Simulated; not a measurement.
ScAg$_{3}$:
```xyz
4
Lattice="4.1576 0.0000 0.0000 0.0000 4.1576 0.0000 0.0000 0.0000 4.1576" Properties=species:S:1:pos:R:3 pbc="T T T"
Ag     0.0000     2.0788     2.0788
Ag     2.0788     2.0788     0.0000
Ag     2.0788     0.0000     2.0788
Sc     0.0000     0.0000     0.0000
```

Relaxed with PBEsol. Special points in fractions of this cell's reciprocal vectors: Γ (0.000, 0.000, 0.000); X (0.000, 0.500, 0.000); M (0.500, 0.500, 0.000); R (0.500, 0.500, 0.500).

Problem. List the band energies nearest the Fermi level at these points for the unnamed program at the PBEsol with spin–orbit coupling level (PAW).

Solution. In eV from the Fermi level; about four levels below and three above (degenerate sets whole), none deeper than 8.9 eV; points with the same levels are listed once.

| k | below | above |
|---|---|---|
| Γ | -3.20 -3.20 -3.20 -3.20 | 0.82 0.82 0.82 0.82 |
| X | -3.81 -3.81 -3.26 -3.26 | 0.26 0.26 0.30 0.30 |
| M | -1.03 -1.03 -0.98 -0.98 | 0.71 0.71 0.72 0.72 |
| R | -0.45 -0.45 -0.15 -0.15 | 0.03 0.03 0.03 0.03 |

Space group Pm-3m (Cu3Au type). The start of the workflow was typed in or built on a structure type; neither database checked (COD, Materials Project) lists it. Whether it is the stable phase at ambient conditions was not checked. Symmetry was held in the PBEsol relaxation; of distortions, only those at the zone centre were tested. No spin polarisation was allowed.

Potentials: the earlier of the program's two PAW sets. The files were generated under PBE; for other functionals the program regenerates the frozen cores, and for LDA and PBEsol the local potential too.
